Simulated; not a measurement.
NaSnN:
```yaml
crystal:
  lattice:
    - [3.33150, 0.00000, 0.00000]
    - [-1.66575, 2.88516, 0.00000]
    - [0.00000, 0.00000, 10.88102]
  atoms:
    - { symbol: Sn, position: [0.00000, 0.00000, 0.00114] }
    - { symbol: Sn, position: [0.00000, 0.00000, 0.50114] }
    - { symbol: Na, position: [0.33333, 0.66667, 0.24440] }
    - { symbol: Na, position: [0.66667, 0.33333, 0.74440] }
    - { symbol: N, position: [0.66667, 0.33333, 0.09910] }
    - { symbol: N, position: [0.33333, 0.66667, 0.59910] }
```

Relaxed with r²SCAN. Independent-particle spectrum: no excitons, no local fields, no scissors shift; 0.1 eV broadening; ε₁ of the summed bands alone.

Task: Tabulate the dielectric function from r²SCAN in a plane-wave PAW code.

Result: 

```
E (eV)  ε₁ xx  ε₂ xx  ε₁ zz  ε₂ zz
------  -----  -----  -----  -----
0.0      8.19   0.00   6.21   0.00
0.4      8.27   0.00   6.26   0.00
0.8      8.53   0.00   6.44   0.00
1.2      9.03   0.00   6.80   0.00
1.6      9.93   0.00   7.66   0.01
2.0     11.75   0.06   8.44   1.54
2.4     16.56   3.12   9.38   2.55
2.8     17.41  13.43   8.28   5.17
3.2      2.56  17.70   5.66   6.55
3.6      0.31   6.74   2.86   5.43
4.0      3.43   5.90   2.73   3.33
4.4      4.51   7.35   3.91   1.83
4.8      3.52   9.04   6.91   2.75
5.2      0.27  10.30   6.17   6.40
5.6     -1.95   7.09   4.40   6.74
6.0     -1.78   4.16   1.70   6.98
6.4      0.65   3.74   3.86   9.56
6.8      1.34   4.42   0.92   7.64
7.2     -0.10   5.07  -0.71   5.29
7.6     -1.57   4.29  -0.72   5.51
8.0     -0.40   2.99  -0.09   3.91
8.4     -0.09   3.68  -1.75   4.52
8.8     -1.21   4.29  -1.87   3.14
9.2     -1.08   3.70  -1.26   2.08
9.6     -1.25   4.02   0.01   3.18
10.0    -2.32   1.61  -3.06   1.73
10.4    -1.17   1.20  -1.28   0.82
10.8    -0.90   1.42  -0.60   0.82
11.2    -0.75   1.49  -0.53   1.00
11.6    -1.04   1.17  -0.48   0.82
12.0    -0.75   0.78  -0.16   0.51
```

Task: From ε at 3.2 eV (xx: 2.56 + 17.70i), find n, k, the normal reflectivity and the absorption coefficient.

Result: n = 3.20, k = 2.768, R = 49 %, α = 2kE/ħc = 900000 cm⁻¹.

With all bands, ε∞ without local fields is 8.33 (xx = yy), 6.35 (zz).

Space group P6_3mc. The workflow started from an entry of the Crystallography Open Database (COD, 220 K). Whether it is the stable phase at ambient conditions was not checked. The r²SCAN relaxation kept the symmetry of its start; whether a distortion lowers the energy is not shown. Scalar-relativistic: spin–orbit coupling is off unless named, which matters more the heavier the elements.

Potentials: the later of the program's two PAW sets.
